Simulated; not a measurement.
A run. Input:

Input:
```yaml
crystal:
  lattice:
    - [0.0, 2.5889059277, 2.5889059277]
    - [2.5889059277, 0.0, 2.5889059277]
    - [2.5889059277, 2.5889059277, 0.0]
  atoms:
    - { symbol: Be, position: [0.0, 0.0, 0.0] }
    - { symbol: Se, position: [0.25, 0.25, 0.25] }
kpoints:
  mp_grid: { grid: [9, 9, 9] }
basis: { xc_grid: 2 }
hamiltonian:
  xc: pbe
  pseudopotentials: { kind: paw }
scf:
  occupations: { method: gaussian, width: 0.01 }
relax:
  f_tol: 0.01
  max_steps: 60
  cell: { stress_tol: 0.015 }
output: { eigenvalues: true }
```

Output (shortened):

```
Pseudopotential: Be, paw, valence charge 2
Pseudopotential: Se, paw, valence charge 16
Functional definition: PBE
Crystal: 2 atoms, lattice volume = 34.704 Å³
Basis set: ecut = 420 eV, 645 PW (Γ), exchange–correlation on 50×50×50 points (8 copies of the dense FFT grid, shifted against one another)
Bands: 13, of which v1, the nominal top of the filled ones, is band 9 counted from 1 (8 counted from 0)
Symmetry: 24 space group operations
Space group: F-43m (ITA 216), of the structure as read, at distance tolerance 3.3e-5 Å
k-points: 35 of 729 (time reversal used)
SCF iter   1: F=—  HF=-5563.437524 eV  |F-HF|=—  |Δ(HF+E_count)|=         —  Δρ=3.98e-4  dr2=1.28e-5  ethr=1.77e-3  ⟨swp⟩=6.4  Hψ=2809  notcnv=0
preconditioner: auto → none
SCF iter   2: F=—  HF=-5563.437510 eV  |F-HF|=—  |Δ(HF+E_count)|=   1.39e-5  Δρ=3.81e-4  dr2=6.02e-5  ethr=7.12e-8  ⟨swp⟩=2.1  Hψ=1184  notcnv=0
SCF iter   3: F=—  HF=-5563.437507 eV  |F-HF|=—  |Δ(HF+E_count)|=   3.05e-6  Δρ=1.15e-4  dr2=1.04e-6  ethr=7.12e-8  ⟨swp⟩=2.0  Hψ=904  notcnv=0
SCF iter   4: F=—  HF=-5563.437519 eV  |F-HF|=—  |Δ(HF+E_count)|=   1.14e-5  Δρ=7.43e-5  dr2=2.42e-6  ethr=5.77e-9  ⟨swp⟩=2.3  Hψ=741  notcnv=0
iter 5 did not close the SCF: its close was put off for the readings that it lacked (scf_convergence_deferred on its scf_iter line)
SCF iter   5: F=-5563.437518 eV  HF=-5563.437518 eV  |F-HF|=2.95e-8  |Δ(HF+E_count)|=   4.09e-7  Δρ=1.56e-5  dr2=9.17e-8  ethr=5.77e-9  ⟨swp⟩=2.0  Hψ=770  notcnv=0
SCF iter   6: F=-5563.437518 eV  HF=-5563.437518 eV  |F-HF|=4.89e-9  |Δ(HF+E_count)|=   2.73e-8  Δρ=3.48e-6  dr2=5.57e-9  ethr=5.09e-10  ⟨swp⟩=2.4  Hψ=1603  notcnv=0
SCF 1 converged in 6 iterations: F = -5563.437518 eV  dr2 = 5.57e-9
relax step   1: F+E_penalty+E_count = -5563.43751829 eV  Δ(F+E_penalty+E_count) = +0.000e0 eV  max|allowed force component| = 1.937e-16 eV/Å  Δτ_max = 0.0000 Å  P = -0.001 GPa  Ω = 34.704 Å³  (6 SCF iters, dr2 threshold 1.00e-7 eV, accepted)
Crystal: 2 atoms, lattice volume = 34.704 Å³
iter 1 solved again at ethr=4.95e-7 eV; its pass at ethr=3.10e-3 eV (dr2=8.91e-5 eV) is discarded
SCF iter   1: F=—  HF=-5563.437491 eV  |F-HF|=—  |Δ(HF+E_count)|=         —  Δρ=4.06e-6  dr2=7.31e-9  ethr=4.95e-7  ⟨swp⟩=2.1  Hψ=3882  notcnv=0
preconditioner: auto → none
SCF iter   2: F=—  HF=-5563.437518 eV  |F-HF|=—  |Δ(HF+E_count)|=   2.76e-5  Δρ=1.05e-6  dr2=3.36e-10  ethr=4.06e-11  ⟨swp⟩=2.1  Hψ=779  notcnv=0
SCF iter   3: F=—  HF=-5563.437518 eV  |F-HF|=—  |Δ(HF+E_count)|=  4.46e-11  Δρ=5.07e-7  dr2=3.60e-11  ethr=1.87e-12  ⟨swp⟩=2.0  Hψ=759  notcnv=0
SCF iter   4: F=-5563.437518 eV  HF=-5563.437518 eV  |F-HF|=6.37e-12  |Δ(HF+E_count)|=  1.41e-10  Δρ=6.67e-8  dr2=1.03e-12  ethr=1.00e-12  ⟨swp⟩=3.8  Hψ=1824  notcnv=0
SCF 2 converged in 4 iterations: F = -5563.437518 eV  dr2 = 1.03e-12
relax step   2: F+E_penalty+E_count = -5563.43751829 eV  Δ(F+E_penalty+E_count) = -3.260e-9 eV  max|allowed force component| = 1.752e-16 eV/Å  Δτ_max = 0.0000 Å  P = -0.001 GPa  Ω = 34.704 Å³  stress off target by 1.36e-3 GPa  SCF on the basis re-selected at …
basis re-selected at this cell: Δ(F+E_penalty+E_count) = -3.260e-9 eV, ΔP =  0.000 GPa vs the last step
the relaxation is at rest under the 24 symmetry operations that the run kept from its start: a minimum is not shown …
SCF converged after 4 iterations
Stability not checked: this state was not tested for a lower state beside it, because too few of the mixer's solves of this state at the end of the SCF gave a …
Free energy (F): -5563.437518 eV
Harris-Foulkes:  -5563.437518 eV  (|F-HF|=6.37e-12)
Internal energy: -5563.437518 eV  (E = F + TS)
E sigma→0 (E₀):  -5563.437518 eV
Fermi energy:    8.096021 eV
--- Per-component energies (eV) ---
  E_band       = -387.119352
  E_kinetic    = 138.756349
  E_local      = -2540.608509  (includes V_loc(G=0)·N_el)
  E_nonlocal   = -591.877352
  E_hartree    = 1253.599771
  E_xc         = -123.935156
  E_vxc        = -118.993372  (∫ρ·V_xc dr)
  E_paw        = -1970.422916  (= ΣΔE_a)
  E_vpaw       = 218.404542  (= ΣTr[D̂ρ^β])
  E_aug_tail   = -0.000539  (compensation charges beyond the density's cutoff)
  E_ewald      = -1728.949167
  E_smearing   =  0.000000  (= −TS)
  E_closure    =  0.000000  (closes the sum)
  Σ components = -5563.437518   (vs F -5563.437518, Δ=0.00e0)
  [band-id]    e_kinetic+e_local+e_nonlocal+2·e_hartree+e_vxc+e_vpaw+e_augmentation_tail = -387.119340   (vs E_band -387.119352, Δ=1.23e-5)
--- Forces (eV/Å), atoms counted from 1 ---
  atom   1  Be     0.00000000     0.00000000     0.00000000
  atom   2  Se     0.00000000     0.00000000     0.00000000
  max |Σ_I F_I| component: 3.16e-16 eV/Å
--- Stress (GPa, compression-positive) ---
       -0.001361       0.000000       0.000000
        0.000000      -0.001361       0.000000
        0.000000       0.000000      -0.001361
  P = ⅓ Tr σ = -0.0014 GPa (-0.014 kbar)
--- Band table (eV; the first three rows and the last of 35) ---
  k-point 0: bands = ["-39.9299", "-39.9299", "-39.9299", "-39.9242", "-39.9242", "-6.9540", "6.7207", "6.7207", "6.7207", "10.9432", "11.7451", "11.7451", "11.7451"]
  k-point 1: bands = ["-39.9298", "-39.9298", "-39.9298", "-39.9242", "-39.9242", "-6.8360", "5.6529", "6.5558", "6.5558", "11.2146", "12.0216", "12.0216", "12.5615"]
  k-point 2: bands = ["-39.9297", "-39.9296", "-39.9296", "-39.9241", "-39.9241", "-6.5079", "3.8272", "6.2044", "6.2044", "11.1728", "12.5307", "12.5307", "14.4651"]
  k-point 34: bands = ["-39.9294", "-39.9291", "-39.9284", "-39.9243", "-39.9238", "-5.2280", "2.2888", "3.0597", "3.8074", "12.5395", "13.4692", "13.9702", "15.6514"]
--- Relaxed structure (1 steps of the walk, 1 accepted, 1 SCFs on fresh bases) ---
  F+E_penalty+E_count = -5563.43751829 eV   max|allowed force component| = 1.752e-16 eV/Å   (the final SCF, on the basis selected at the relaxed cell)
  cell:  # Å, volume = 34.7039 Å³
    - [0.0, 2.5889059277, 2.5889059277]
    - [2.5889059277, 0.0, 2.5889059277]
    - [2.5889059277, 2.5889059277, 0.0]
  atoms:
    - { symbol: Be, position: [0.0, 0.0, 0.0] }
    - { symbol: Se, position: [0.24999999999999997, 0.24999999999999997, 0.24999999999999997] }
```

Cost: about 2.8 core-seconds (a rough figure) on shared cores.

The PBE relaxation kept the symmetry of its start. Scalar-relativistic: spin–orbit coupling is off unless named, which matters more the heavier the elements.

Potentials: the later of the program's two PAW sets.

The program is a plane-wave DFT code.
